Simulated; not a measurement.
RbNa: course of a relaxation

Level of theory: DFT PBE+D3(BJ), scalar-relativistic, plane waves, PAW. Settings: 420 eV cutoff, 10×6×6 k-mesh, Gaussian smearing of 0.10 eV, no spin polarisation.

What was changed: 2 of 4 Rb sites taken by Na, cell and atoms relaxed.

Command:

```bash
dft run input.yaml --threads 1 --pin off --max-ram 2560MiB --backend cpu --events-out ev --progress --plain --runs-dir out
```

Input:

```yaml
crystal:
  lattice:
    - [-4.2978505637, 0.0, 0.0]
    - [0.0, 0.0, -7.0063532472]
    - [0.0, -7.4440955397, 0.0]
  atoms:
    - { symbol: Na, position: [0.5, 0.75, 0.1666666667] }
    - { symbol: Rb, position: [1.0, 0.75, 0.6666666667] }
    - { symbol: Rb, position: [1.0, 0.25, 0.3333333333] }
    - { symbol: Na, position: [0.5, 0.25, 0.8333333333] }
basis:
  ecutwfc: 420
kpoints:
  mp_grid: { grid: [10, 6, 6] }
hamiltonian:
  xc: pbe
  dispersion: d3bj
scf:
  occupations: { method: gaussian, width: 0.1 }
output:
  forces: true
  stress: true
  eigenvalues: true
relax:
  adjacent_minimum: "off"
  f_tol: 0.015
  max_steps: 60
  cell: { stress_tol: 0.15 }
```

F is the free energy. Steps run on the plane waves of an earlier cell, but the last one, and at times one on the way, on a freshly chosen basis, so a repeated geometry can differ a little in energy.

Steps:

```tsv
step	F − F(1) (eV)	largest force component (eV/Å)	V (Å³/atom)	P (GPa)
1	0.0000	0.157	56.040	0.09
2	-0.0150	0.119	56.209	0.07
3	-0.0405	0.012	56.653	0.03
4	-0.0434	0.016	56.874	0.02
5	-0.0495	0.013	57.010	0.00
6	-0.0507	0.005	57.107	0.00
7	-0.0511	0.004	57.122	0.00
8	-0.0520	0.005	57.114	0.00
9	-0.0524	0.005	57.114	0.01
```

Relaxed structure:

```cif
data_structure
_symmetry_space_group_name_H-M 'P 1'
_symmetry_Int_Tables_number 1
_cell_length_a 4.7268
_cell_length_b 6.8371
_cell_length_c 7.0690
_cell_angle_alpha 90.000
_cell_angle_beta 90.000
_cell_angle_gamma 90.000
_cell_volume 228.46
loop_
_atom_site_label
_atom_site_type_symbol
_atom_site_fract_x
_atom_site_fract_y
_atom_site_fract_z
_atom_site_occupancy
Na1 Na 0.50000 0.75000 0.19216 1
Rb1 Rb 0.00000 0.75000 0.71516 1
Rb2 Rb 0.00000 0.25000 0.28484 1
Na2 Na 0.50000 0.25000 0.80784 1
```

The structure is orthorhombic, space group Pmma (No. 51). Conventional cell: a = 6.837 Å, b = 4.727 Å, c = 7.069 Å, α = 90.00°, β = 90.00°, γ = 90.00°. Na (site symmetry mm2) is surrounded by 8 Rb at 4.12 to 4.39 Å and 4 Na at 4.37 to 4.73 Å. Rb (site symmetry mm2) has 8 Na at 4.12 to 4.39 Å and 4 Rb at 4.58 to 4.73 Å as nearest neighbours.

The run converged. It took 2.6 min on 1 thread of Intel(R) Xeon(R) Platinum 8488C (Sapphire Rapids), on a shared host, peak memory 0.71 GiB.